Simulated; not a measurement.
Input file for the program:

Input:
```yaml
crystal:
  lattice:
    - [2.4625284016, 1.4217414356, 3.9578037874]
    - [-2.4625284016, 1.4217414356, 3.9578037874]
    - [0.0, -2.8434828711, 3.9578037874]
  atoms:
    - { symbol: Li, position: [0.6243187594, 0.6243187594, 0.6243187594] }
    - { symbol: Li, position: [0.3756812406, 0.3756812406, 0.3756812406] }
    - { symbol: Ga, position: [0.0, 0.0, 0.0] }
    - { symbol: Cu, position: [0.0, 0.5, 0.0] }
    - { symbol: Cu, position: [0.0, 0.0, 0.5] }
    - { symbol: Cu, position: [0.5, 0.0, 0.0] }
kpoints:
  mp_grid: { grid: [10, 10, 10] }
hamiltonian:
  xc: r2scan
  pseudopotentials: { kind: paw }
scf:
  occupations: { method: gaussian, width: 0.1 }
relax:
  f_tol: 0.01
  max_steps: 60
  cell: { stress_tol: 0.015 }
output: { eigenvalues: true }
```

Output (shortened):

```
Pseudopotential: Li, paw, valence charge 3
Pseudopotential: Ga, paw, valence charge 13
Pseudopotential: Cu, paw, valence charge 19
Functional definition: r2SCAN
Crystal: 6 atoms, lattice volume = 83.139 Å³
Basis set: ecut = 500 eV, 2097 PW (Γ), exchange–correlation on 144×144×144 points (64 copies of the dense FFT grid, shifted against one another)
Bands: 46, of which v1, the nominal top of the filled ones, is band 38 counted from 1 (37 counted from 0)
Symmetry: 12 space group operations
Space group: R-3m (ITA 166), of the structure as read, at distance tolerance 4.4e-5 Å
k-points: 116 of 1000
SCF iter   1: F=—  HF=-24095.353487 eV  |F-HF|=—  |Δ(HF+E_count)|=         —  Δρ=3.63e-2  dr2=7.21e-1  dr2_τ=7.60e-3  ethr=1.77e-3  ⟨swp⟩=5.6  Hψ=18413  notcnv=0  defer=101
preconditioner: auto → Kerker (q_TF=auto, 2.688 Å⁻¹)
SCF iter   2: F=—  HF=-24095.346982 eV  |F-HF|=—  |Δ(HF+E_count)|=   6.50e-3  Δρ=1.91e-2  dr2=1.43e-1  dr2_τ=5.01e-3  ethr=9.49e-4  ⟨swp⟩=2.4  Hψ=8976  notcnv=0  defer=295
SCF iter   3: F=—  HF=-24095.285153 eV  |F-HF|=—  |Δ(HF+E_count)|=   6.18e-2  Δρ=8.27e-3  dr2=6.56e-2  dr2_τ=1.88e-4  ethr=1.88e-4  ⟨swp⟩=2.6  Hψ=9554  notcnv=0  defer=295
SCF iter   4: F=—  HF=-24095.272297 eV  |F-HF|=—  |Δ(HF+E_count)|=   1.29e-2  Δρ=2.06e-3  dr2=8.54e-3  dr2_τ=3.31e-5  ethr=8.63e-5  ⟨swp⟩=1.0  Hψ=6268  notcnv=0  defer=295
SCF iter   5: F=—  HF=-24095.272325 eV  |F-HF|=—  |Δ(HF+E_count)|=   2.81e-5  Δρ=1.69e-3  dr2=3.61e-3  dr2_τ=1.29e-5  ethr=1.12e-5  ⟨swp⟩=2.4  Hψ=7724  notcnv=0  defer=295
SCF iter   6: F=—  HF=-24095.272460 eV  |F-HF|=—  |Δ(HF+E_count)|=   1.35e-4  Δρ=9.01e-4  dr2=1.11e-3  dr2_τ=3.80e-6  ethr=4.75e-6  ⟨swp⟩=2.0  Hψ=7823  notcnv=0  defer=295
SCF iter   7: F=—  HF=-24095.272437 eV  |F-HF|=—  |Δ(HF+E_count)|=   2.29e-5  Δρ=4.11e-4  dr2=8.33e-5  dr2_τ=5.69e-7  ethr=1.46e-6  ⟨swp⟩=2.0  Hψ=7246  notcnv=0  defer=295
SCF iter   8: F=—  HF=-24095.272444 eV  |F-HF|=—  |Δ(HF+E_count)|=   7.51e-6  Δρ=6.27e-5  dr2=3.69e-6  dr2_τ=2.44e-8  ethr=1.10e-7  ⟨swp⟩=2.0  Hψ=7258  notcnv=0  defer=295
SCF iter  10: F=-24095.272446 eV  HF=-24095.272446 eV  |F-HF|=7.53e-10  |Δ(HF+E_count)|=   2.03e-7  Δρ=3.26e-6  dr2=1.52e-8  dr2_τ=1.11e-10  ethr=1.32e-10  ⟨swp⟩=8.9  Hψ=24315  notcnv=0
SCF 1 converged in 10 iterations: F = -24095.272446 eV  dr2 = 1.52e-8
relax step   1: F+E_penalty+E_count = -24095.27244598 eV  Δ(F+E_penalty+E_count) = +0.000e0 eV  max|allowed force component| = 2.061e-3 eV/Å  Δτ_max = 0.0000 Å  P = -0.045 GPa  Ω = 83.139 Å³  (10 SCF iters, dr2 threshold 1.00e-7 eV, accepted)
Crystal: 6 atoms, lattice volume = 83.115 Å³
iter 1 solved again at ethr=1.49e-8 eV; its pass at ethr=3.10e-3 eV (dr2=1.13e-5 eV) is discarded
SCF iter   1: F=—  HF=-24095.272477 eV  |F-HF|=—  |Δ(HF+E_count)|=         —  Δρ=1.18e-4  dr2=9.66e-6  dr2_τ=3.67e-5  ethr=1.49e-8  ⟨swp⟩=2.2  Hψ=21244  notcnv=0
preconditioner: auto → Kerker (q_TF=auto, 2.688 Å⁻¹)
SCF iter   2: F=—  HF=-24095.272535 eV  |F-HF|=—  |Δ(HF+E_count)|=   5.77e-5  Δρ=8.89e-5  dr2=5.31e-6  dr2_τ=9.46e-8  ethr=1.27e-8  ⟨swp⟩=2.0  Hψ=9757  notcnv=0
SCF iter   3: F=—  HF=-24095.272534 eV  |F-HF|=—  |Δ(HF+E_count)|=   6.82e-7  Δρ=4.53e-5  dr2=2.76e-6  dr2_τ=3.22e-8  ethr=6.99e-9  ⟨swp⟩=2.0  Hψ=7228  notcnv=0
SCF iter   4: F=—  HF=-24095.272534 eV  |F-HF|=—  |Δ(HF+E_count)|=   2.17e-7  Δρ=2.46e-5  dr2=6.55e-7  dr2_τ=7.13e-9  ethr=3.64e-9  ⟨swp⟩=2.2  Hψ=7000  notcnv=0
SCF iter   5: F=—  HF=-24095.272534 eV  |F-HF|=—  |Δ(HF+E_count)|=   7.12e-8  Δρ=1.09e-5  dr2=1.39e-7  dr2_τ=1.34e-9  ethr=8.62e-10  ⟨swp⟩=2.1  Hψ=6562  notcnv=0
SCF iter   6: F=-24095.272534 eV  HF=-24095.272534 eV  |F-HF|=7.73e-9  |Δ(HF+E_count)|=   7.36e-9  Δρ=4.91e-6  dr2=1.61e-8  dr2_τ=2.20e-10  ethr=1.51e-10  ⟨swp⟩=4.0  Hψ=16947  notcnv=0
SCF 2 converged in 6 iterations: F = -24095.272534 eV  dr2 = 1.61e-8
relax step   2: F+E_penalty+E_count = -24095.27253398 eV  Δ(F+E_penalty+E_count) = -8.799e-5 eV  max|allowed force component| = 2.316e-3 eV/Å  Δτ_max = 0.0018 Å  P = -0.017 GPa  Ω = 83.115 Å³  energy of the carried Pulay correction = +1.186e-5 eV  (6 SCF …
Crystal: 6 atoms, lattice volume = 83.097 Å³
iter 1 solved again at ethr=1.26e-8 eV; its pass at ethr=3.10e-3 eV (dr2=9.61e-6 eV) is discarded
SCF iter   1: F=—  HF=-24095.272526 eV  |F-HF|=—  |Δ(HF+E_count)|=         —  Δρ=9.03e-5  dr2=8.49e-6  dr2_τ=3.02e-5  ethr=1.26e-8  ⟨swp⟩=2.3  Hψ=21232  notcnv=0
preconditioner: auto → Kerker (q_TF=auto, 2.688 Å⁻¹)
SCF iter   2: F=—  HF=-24095.272569 eV  |F-HF|=—  |Δ(HF+E_count)|=   4.29e-5  Δρ=6.13e-5  dr2=2.19e-6  dr2_τ=3.66e-8  ethr=1.12e-8  ⟨swp⟩=2.0  Hψ=9752  notcnv=0
SCF iter   3: F=—  HF=-24095.272569 eV  |F-HF|=—  |Δ(HF+E_count)|=   2.53e-7  Δρ=3.47e-5  dr2=1.46e-6  dr2_τ=1.16e-8  ethr=2.89e-9  ⟨swp⟩=2.0  Hψ=7319  notcnv=0
SCF iter   4: F=—  HF=-24095.272569 eV  |F-HF|=—  |Δ(HF+E_count)|=   7.36e-8  Δρ=1.50e-5  dr2=4.68e-7  dr2_τ=1.99e-9  ethr=1.92e-9  ⟨swp⟩=1.0  Hψ=5337  notcnv=0
SCF iter   5: F=—  HF=-24095.272569 eV  |F-HF|=—  |Δ(HF+E_count)|=   6.29e-8  Δρ=7.75e-6  dr2=9.29e-8  dr2_τ=3.54e-10  ethr=6.16e-10  ⟨swp⟩=2.0  Hψ=6521  notcnv=0
SCF iter   6: F=-24095.272569 eV  HF=-24095.272569 eV  |F-HF|=1.31e-8  |Δ(HF+E_count)|=   9.66e-9  Δρ=3.55e-6  dr2=1.91e-8  dr2_τ=8.86e-11  ethr=3.25e-11  ⟨swp⟩=3.0  Hψ=20516  notcnv=0
SCF 3 converged in 6 iterations: F = -24095.272569 eV  dr2 = 1.91e-8
relax step   3: F+E_penalty+E_count = -24095.27256875 eV  Δ(F+E_penalty+E_count) = -3.478e-5 eV  max|allowed force component| = 1.822e-4 eV/Å  Δτ_max = 0.0009 Å  P = +0.007 GPa  Ω = 83.097 Å³  energy of the carried Pulay correction = +2.104e-5 eV  (6 SCF …
Crystal: 6 atoms, lattice volume = 83.097 Å³
iter 1 solved again at ethr=2.36e-8 eV; its pass at ethr=3.10e-3 eV (dr2=1.79e-5 eV) is discarded
SCF iter   1: F=—  HF=-24095.272534 eV  |F-HF|=—  |Δ(HF+E_count)|=         —  Δρ=2.82e-5  dr2=3.09e-8  dr2_τ=5.19e-9  ethr=2.36e-8  ⟨swp⟩=3.0  Hψ=33035  notcnv=0
preconditioner: auto → Kerker (q_TF=auto, 2.688 Å⁻¹)
SCF iter   2: F=—  HF=-24095.272540 eV  |F-HF|=—  |Δ(HF+E_count)|=   6.40e-6  Δρ=1.47e-5  dr2=1.67e-8  dr2_τ=3.46e-8  ethr=4.07e-11  ⟨swp⟩=2.0  Hψ=9761  notcnv=0
SCF iter   3: F=—  HF=-24095.272542 eV  |F-HF|=—  |Δ(HF+E_count)|=   2.14e-6  Δρ=5.45e-6  dr2=7.14e-9  dr2_τ=4.36e-9  ethr=2.20e-11  ⟨swp⟩=2.0  Hψ=8363  notcnv=0
SCF iter   4: F=—  HF=-24095.272542 eV  |F-HF|=—  |Δ(HF+E_count)|=   3.04e-7  Δρ=2.43e-6  dr2=4.69e-9  dr2_τ=3.02e-11  ethr=9.40e-12  ⟨swp⟩=2.0  Hψ=8363  notcnv=0
SCF iter   5: F=—  HF=-24095.272542 eV  |F-HF|=—  |Δ(HF+E_count)|=   5.19e-8  Δρ=2.24e-6  dr2=1.23e-9  dr2_τ=7.33e-10  ethr=6.17e-12  ⟨swp⟩=2.0  Hψ=8119  notcnv=0
SCF iter   6: F=—  HF=-24095.272542 eV  |F-HF|=—  |Δ(HF+E_count)|=   5.19e-8  Δρ=5.50e-7  dr2=2.11e-10  dr2_τ=1.83e-12  ethr=1.61e-12  ⟨swp⟩=2.0  Hψ=8354  notcnv=0
SCF iter   7: F=—  HF=-24095.272542 eV  |F-HF|=—  |Δ(HF+E_count)|=  1.09e-11  Δρ=1.19e-7  dr2=7.10e-12  dr2_τ=2.30e-13  ethr=1.00e-12  ⟨swp⟩=1.0  Hψ=5339  notcnv=0
SCF iter   8: F=-24095.272542 eV  HF=-24095.272542 eV  |F-HF|=3.64e-12  |Δ(HF+E_count)|=  1.46e-11  Δρ=4.19e-8  dr2=1.16e-12  dr2_τ=5.32e-14  ethr=1.00e-12  ⟨swp⟩=5.0  Hψ=21357  notcnv=0
SCF 4 converged in 8 iterations: F = -24095.272542 eV  dr2 = 1.16e-12
relax step   4: F+E_penalty+E_count = -24095.27254248 eV  Δ(F+E_penalty+E_count) = +2.627e-5 eV  max|allowed force component| = 1.298e-4 eV/Å  Δτ_max = 0.0000 Å  P = +0.006 GPa  Ω = 83.097 Å³  stress off target by 7.89e-3 GPa  SCF on the basis re-selected at …
basis re-selected at this cell: Δ(F+E_penalty+E_count) = +2.627e-5 eV, ΔP =  0.000 GPa vs the last step
the relaxation is at rest under the 12 symmetry operations that the run kept from its start: a minimum is not shown …
SCF converged after 8 iterations
Free energy (F): -24095.272542 eV
Harris-Foulkes:  -24095.272542 eV  (|F-HF|=3.64e-12)
Internal energy: -24095.267144 eV  (E = F + TS)
E sigma→0 (E₀):  -24095.269843 eV
Entropy (-TS):   -0.005398 eV (-0.900 meV/atom)
Fermi energy:    9.890188 eV
--- Per-component energies (eV) ---
  E_band       = -1720.444157
  E_kinetic    = 1060.173207
  E_local      = -18565.376254  (includes V_loc(G=0)·N_el)
  E_nonlocal   = 1541.611093
  E_hartree    = 8299.418920
  E_xc         = -335.016452
  E_vxc        = -465.422807  (∫ρ·V_xc dr)
  E_paw        = -7077.944479  (= ΣΔE_a)
  E_vpaw       = -1923.327069  (= ΣTr[D̂ρ^β])
  E_aug_tail   = 0.000199  (compensation charges beyond the density's cutoff)
  E_vtau       = 33.059557  (kinetic-family band-sum trace: ∫τ·v_τ [+ j·A + Jᵃ·Aᵃ] dr)
  E_ewald      = -9016.576985
  E_core_change = -1.556394  (= ΣΔE_core)
  E_smearing   = -0.005398  (= −TS)
  E_closure    =  0.000000  (closes the sum)
  Σ components = -24095.272542   (vs F -24095.272542, Δ=0.00e0)
  [band-id]    e_kinetic+e_local+e_nonlocal+2·e_hartree+e_vxc+e_vpaw+e_augmentation_tail+e_vtau = -1720.444233   (vs E_band -1720.444157, Δ=-7.63e-5)
--- Forces (eV/Å), atoms counted from 1 ---
  atom   1  Li     0.00000000     0.00000000     0.00012984
  atom   2  Li     0.00000000     0.00000000    -0.00012984
  atom   3  Ga     0.00000000     0.00000000     0.00000000
  atom   4  Cu     0.00000000     0.00000000     0.00000000
  atom   5  Cu     0.00000000     0.00000000     0.00000000
  atom   6  Cu     0.00000000     0.00000000     0.00000000
  max |Σ_I F_I| component: 0.0 eV/Å
--- Stress (GPa, compression-positive) ---
        0.007892       0.000000       0.000000
        0.000000       0.007892       0.000000
        0.000000       0.000000       0.003588
  P = ⅓ Tr σ = 0.0065 GPa (0.065 kbar)
--- Band table (eV; the first three rows and the last of 116) ---
  k-point 0: bands = ["-106.7445", "-106.7327", "-106.7327", "-62.6778", "-62.6192", "-62.6192", "-62.5540", "-62.5403", "-62.5403", "-62.4880", "-62.4869", "-62.4869", "-37.5969", "-37.5814", "-5.1878", "-5.1878", "-5.1799", "-5.1255", "-5.1255", "0.3838", …
  k-point 1: bands = ["-106.7443", "-106.7330", "-106.7327", "-62.6762", "-62.6200", "-62.6189", "-62.5532", "-62.5400", "-62.5392", "-62.4891", "-62.4888", "-62.4871", "-37.5966", "-37.5817", "-5.1877", "-5.1863", "-5.1784", "-5.1253", "-5.1249", "0.4559", …
  k-point 2: bands = ["-106.7435", "-106.7337", "-106.7327", "-62.6714", "-62.6222", "-62.6182", "-62.5511", "-62.5391", "-62.5359", "-62.4945", "-62.4931", "-62.4872", "-37.5958", "-37.5824", "-5.1874", "-5.1839", "-5.1727", "-5.1247", "-5.1234", "0.6630", …
  k-point 115: bands = ["-106.7445", "-106.7327", "-106.7327", "-62.6779", "-62.6192", "-62.6192", "-62.5541", "-62.5403", "-62.5403", "-62.4880", "-62.4869", "-62.4869", "-37.5922", "-37.5860", "-5.1548", "-5.1548", "-5.1445", "-5.1221", "-5.1221", "2.6475", …
--- Relaxed structure (3 steps of the walk, 3 accepted, 1 SCFs on fresh bases) ---
  F+E_penalty+E_count = -24095.27254248 eV   max|allowed force component| = 1.298e-4 eV/Å   (the final SCF, on the basis selected at the relaxed cell)
  cell:  # Å, volume = 83.0973 Å³
    - [2.4638668093077007, 1.4225141656178255, 3.9514998998655675]
    - [-2.4638668093077007, 1.4225141656178255, 3.9514998998655675]
    - [0.0, -2.8450283311857305, 3.951499899883539]
  atoms:
    - { symbol: Li, position: [0.6242454160115622, 0.6242454160115622, 0.6242454160115622] }
    - { symbol: Li, position: [0.3757545839884379, 0.3757545839884379, 0.37575458398843786] }
    - { symbol: Ga, position: [0.0, 0.0, 0.0] }
    - { symbol: Cu, position: [2.7755575615628914e-17, 0.5, 0.0] }
    - { symbol: Cu, position: [0.0, 0.0, 0.5] }
    - { symbol: Cu, position: [0.5, 2.7755575615628914e-17, 0.0] }
```

Cost: around 2.3 core-minutes (rough) on shared cores.

The workflow started from a Materials Project entry (that database holds measured and hypothetical structures alike); the Crystallography Open Database copy checked does not list it. With Ga and Cu taken as one species the cell has the higher symmetry Fd-3m, so it may be an ordered model of a mixed-site phase. Whether it is the stable phase at ambient conditions was not checked. The r²SCAN relaxation kept the symmetry of its start; whether a distortion lowers the energy is not shown. The run is not spin-polarised. Scalar-relativistic: spin–orbit coupling is off unless named, which matters more the heavier the elements.

Potentials: the later of the program's two PAW sets.

The program is a plane-wave DFT code.
